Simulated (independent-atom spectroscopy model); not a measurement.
## LiTi₃S₆: X-ray fluorescence

Material: LiTi₃S₆, density 2.607 g/cm³ (from a DFT-relaxed cell). Calculated with the Sherman equation for a thick sample under monochromatic light: primary fluorescence only, ideal detector. Only a fixed set of main lines is modelled (Kα, Kβ; from Sc Lℓ, Lη, Lα, Lβ1-4,6,15, Lγ1-3; from Gd Mα and Mβ, which are rough), and Siegbahn partners within 80 eV are merged at their weighted mean. Lines under 1 keV or 0.3 % are left out.

Conditions: 12 keV photons, incidence 45°, take-off 45° from the surface.

| energy (keV) | assignment | relative intensity | depth (μm) |
| --- | --- | --- | --- |
| 2.307 | S Kα1,2 | 16.8 | 5.7 |
| 2.464 | S Kβ1,3 | 1.2 | 6.7 |
| 4.509 | Ti Kα1,2 | 100.0 | 7.8 |
| 4.932 | Ti Kβ1,3 | 16.0 | 9.6 |

The depth is the 1/e sampling depth of each line in this geometry.

No peak is listed for Li: its lines are not excited, lie outside the range or fall under the cut.
